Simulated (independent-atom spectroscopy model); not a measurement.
## X-ray reflectivity of Sn / Ru / In / SiC

Model calculation of the specular X-ray reflectivity by Parratt recursion with Névot-Croce roughness and Henke factors; no beam divergence or background; θ is the grazing angle of incidence, not 2θ. Photon energy 8047.8 eV; layers from the top.

```
layer  density (g/cm³)  thickness (nm)  roughness of its top (nm)
   Sn             7.14            18.7                       0.92
   Ru             12.2            55.8                       0.44
   In             7.23            8.85                       0.88
  SiC             3.21       substrate                       0.11
```

| θ (°) | log₁₀ R |
| --- | --- |
| 0.06 | -0.02 |
| 0.07 | -0.02 |
| 0.08 | -0.02 |
| 0.09 | -0.03 |
| 0.1 | -0.03 |
| 0.11 | -0.03 |
| 0.12 | -0.04 |
| 0.13 | -0.04 |
| 0.14 | -0.04 |
| 0.15 | -0.05 |
| 0.16 | -0.05 |
| 0.17 | -0.05 |
| 0.18 | -0.06 |
| 0.19 | -0.06 |
| 0.2 | -0.07 |
| 0.21 | -0.07 |
| 0.22 | -0.08 |
| 0.23 | -0.08 |
| 0.24 | -0.09 |
| 0.25 | -0.10 |
| 0.26 | -0.11 |
| 0.27 | -0.11 |
| 0.28 | -0.13 |
| 0.29 | -0.14 |
| 0.3 | -0.15 |
| 0.31 | -0.17 |
| 0.32 | -0.19 |
| 0.33 | -0.22 |
| 0.34 | -0.25 |
| 0.35 | -0.31 |
| 0.36 | -0.39 |
| 0.37 | -0.52 |
| 0.38 | -0.76 |
| 0.39 | -1.26 |
| 0.4 | -1.98 |
| 0.41 | -1.13 |
| 0.42 | -0.74 |
| 0.43 | -0.58 |
| 0.44 | -0.53 |
| 0.45 | -0.56 |
| 0.46 | -0.66 |
| 0.47 | -0.85 |
| 0.48 | -1.18 |
| 0.49 | -1.67 |
| 0.5 | -2.38 |
| 0.51 | -2.49 |
| 0.52 | -1.98 |
| 0.53 | -1.79 |
| 0.54 | -1.62 |
| 0.55 | -1.44 |
| 0.56 | -1.42 |
| 0.57 | -1.50 |
| 0.58 | -1.47 |
| 0.59 | -1.41 |
| 0.6 | -1.50 |
| 0.61 | -1.72 |
| 0.62 | -1.81 |
| 0.63 | -1.77 |
| 0.64 | -1.90 |
| 0.65 | -2.32 |

The reflectivity stays below one half from 0.35° on. Away from its ends the grid shows 4 minima deeper than 0.02 in log₁₀ R, and log₁₀ R is -2.3 at 0.65°.
